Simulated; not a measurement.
Phonons of hypothetical SiGe (CsCl type) at Γ, X = (0.5, 0.0, 0.0), M = (0.5, 0.5, 0.0), R = (0.5, 0.5, 0.5).

hypothetical SiGe (CsCl type)

```xyz
2
Lattice="3.2516 0.0000 0.0000 0.0000 3.2516 0.0000 0.0000 0.0000 3.2516" Properties=species:S:1:pos:R:3 pbc="T T T"
Ge     0.0000     0.0000     0.0000
Si     1.6258     1.6258     1.6258
```

Computed with PBE (plane waves to 420 eV, PAW, scalar-relativistic). DFPT wavenumbers on a 14×14×14 k mesh, in cm⁻¹ and rounded to 5; i marks imaginary ones, q is in fractions of the reciprocal vectors of the cell shown, and the three acoustic modes at Γ are left out. SiGe was placed on the CsCl prototype; in this space group it isn't among the measured cells at hand, so it is a hypothetical phase, unless it forms under other conditions. SiGe was relaxed with its symmetry unable to fall.

```
q                               wavenumbers (cm⁻¹)
-------------------  -----------------------------
Γ                                          95 (×3)
X = (0.5, 0.0, 0.0)     60 (×2), 90 (×2), 100, 105
M = (0.5, 0.5, 0.0)  100i, 75i, 35i (×2), 150 (×2)
R = (0.5, 0.5, 0.5)             125 (×3), 150 (×3)
```

The structure is unstable at this level: the lowest mode is 100i cm⁻¹ at M = (0.5, 0.5, 0.0).

Highest modes: 150 cm⁻¹, at both M = (0.5, 0.5, 0.0) and R = (0.5, 0.5, 0.5) within the rounding.
